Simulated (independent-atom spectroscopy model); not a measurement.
ErSi₂Cu₂: electron backscattering and penetration

Material: ErSi₂Cu₂, density 7.629 g/cm³ (from a DFT-relaxed cell). Simulated by single-scattering Monte Carlo in a thick homogeneous target (6000 tracks per energy, so values carry statistical noise): Dirac partial-wave elastic cross sections of free atoms and continuous slowing down by the Joy-Luo formula, without straggling or secondary electrons. Tracks are followed down to 3 % of the beam energy or 100 eV, whichever is larger.

Input settings:

```yaml
task: "sem"
elements: ["Er", "Si", "Cu"]
counts: [1, 2, 2]
density: 7.629   # g/cm^3
beam_energy: [2, 25, 30]   # keV
tilt: 45   # deg
```

Beam tilt 45° from the normal.

```
beam (keV)  backscatter coefficient  mean exit energy / beam energy  depth holding 99 % of tracks (nm)  median deposition depth (nm)  radius holding 90 % of exits (nm)
         2                     0.43                            0.72                                 34                           8.7                                 19
        25                     0.47                            0.76                               1700                           460                                990
        30                     0.46                            0.77                               2200                           630                               1300
```

Run: 1.6 s of CPU time on 1 thread of Intel(R) Xeon(R) Processor @ 2.60GHz (shared host), peak memory 0.87 GiB.
